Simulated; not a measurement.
ReC (rock salt, space group No. 225), PBEsol in a plane-wave PAW code, all energies at zero smearing, with the estimated change up to a 700 eV cutoff added, with one set of potentials and settings (totals compare only within such a set). Cell of 2 atoms (1 Re, 1 C): -10983.380 eV.

```tsv
element	reference phase	E (eV/atom)
Re	P6_3/mmc, 4 atoms in the cell	-10738.3805
C	P6_3/mmc, 4 atoms in the cell	-246.6953
```

Formation energy per atom, worked out: (-10983.380 − 1×(-10738.3805) − 1×(-246.6953))/2 = 0.848 eV/atom (82 kJ per mol of atoms), at 0 K, without zero-point energy or fitted corrections.

Space group Fm-3m (rock salt). The start of the workflow was typed in or built on a structure type; neither database checked (COD, Materials Project) lists it. Whether it is the stable phase at ambient conditions was not checked. Symmetry was held in the PBEsol relaxation. At this level the phase is mechanically unstable. The run is not spin-polarised. Its formation energy is positive at this level, so the cell may be metastable or incomplete. The references are the lowest solids computed at this level, not always the standard phases. Scalar-relativistic: spin–orbit coupling is off unless named, which matters more the heavier the elements.

Potentials: the earlier of the program's two PAW sets. The files were generated under PBE; for other functionals the program regenerates the frozen cores, and for LDA and PBEsol the local potential too.
